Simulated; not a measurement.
Crystals of one structure type (chalcopyrite) and one family of elements, relaxed and computed with plane-wave PAW PBEsol; HSE06 gaps on those cells.

```csv
crystal,gap (eV),HSE06 gap (eV)
ZnSnP2,0.80,1.72
ZnGeP2,1.07,1.85
ZnSiP2,1.16,?
CdSiP2,1.24,2.00
```

Problem. Fit a straight line to E_g(HSE06) against E_g and predict the withheld value.

Solution. Least squares on the 3 shown rows: E_g(HSE06) = 0.622 × E_g + (1.212), with a scatter of 0.02. For ZnSiP2 this gives 1.93. The run itself gave 1.95, within the scatter.

All cells were relaxed under the symmetry of their starts (and spin orders); stability against distortions was not tested throughout. Spin–orbit coupling is left out wherever it is not named.

Potentials: the later of the program's two PAW sets.
